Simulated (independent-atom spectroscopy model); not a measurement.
## DyMgSn: ion backscattering

Material: DyMgSn, density 6.673 g/cm³ (from a DFT-relaxed cell). Simulated ion backscattering from a thin film (Rutherford cross sections with L'Ecuyer screening, mean atomic weights, no energy loss or resonances); ideal resolution, and atoms about as light as the ion give no peak.

Conditions: 2 MeV ⁴He ions, scattering angle 150°.

```tsv
energy (keV)	assignment	relative intensity	kinematic factor	cross section (b/sr)
1075	Mg	3.2	0.5376	0.204
1763	Sn	57.6	0.8817	3.68
1824	Dy	100.0	0.9122	6.39
```

Question: How do the shares of the listed intensity compare with the atomic fractions?

Answer: Dy: 62.2 % of the intensity, 33.3 % of the atoms; Sn: 35.8 % of the intensity, 33.3 % of the atoms; Mg: 2.0 % of the intensity, 33.3 % of the atoms. The Rutherford cross section grows roughly as Z².
